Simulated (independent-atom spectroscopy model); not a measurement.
## X-ray reflectivity of LiF / Al₂O₃

Simulated: specular X-ray reflectivity by Parratt recursion with Névot-Croce roughness and Henke factors; no beam divergence or background; θ is the grazing angle of incidence, not 2θ. Photon energy 8047.8 eV; layers from the top.

```csv
layer,density (g/cm³),thickness (nm),roughness of its top (nm)
LiF,2.48,2.82,0.23
Al₂O₃,3.95,substrate,0.75
```

(θ (°), log₁₀ R): (0.100, 0.00), (0.150, 0.00), (0.200, -0.01), (0.250, -0.02), (0.300, -0.56), (0.350, -1.27), (0.400, -1.72), (0.450, -2.10), (0.500, -2.44), (0.550, -2.77), (0.600, -3.09), (0.650, -3.41), (0.700, -3.72), (0.750, -3.98), (0.800, -4.14), (0.850, -4.19), (0.900, -4.17), (0.950, -4.14), (1.000, -4.12), (1.050, -4.10), (1.100, -4.11), (1.150, -4.12), (1.200, -4.15), (1.250, -4.18), (1.300, -4.22), (1.350, -4.27), (1.400, -4.33), (1.450, -4.39), (1.500, -4.46), (1.550, -4.53), (1.600, -4.60), (1.650, -4.68), (1.700, -4.76), (1.750, -4.84), (1.800, -4.92), (1.850, -5.00), (1.900, -5.07), (1.950, -5.15), (2.000, -5.22), (2.050, -5.29), (2.100, -5.35), (2.150, -5.41), (2.200, -5.46), (2.250, -5.51), (2.300, -5.56), (2.350, -5.60), (2.400, -5.65), (2.450, -5.69), (2.500, -5.73), (2.550, -5.77), (2.600, -5.81), (2.650, -5.85), (2.700, -5.89), (2.750, -5.94), (2.800, -5.98), (2.850, -6.02), (2.900, -6.06), (2.950, -6.11), (3.000, -6.15), (3.050, -6.19)

The reflectivity stays below one half from 0.3° on. Away from its ends the grid shows 1 minimum deeper than 0.02 in log₁₀ R, and log₁₀ R is -6.2 at 3.05°.
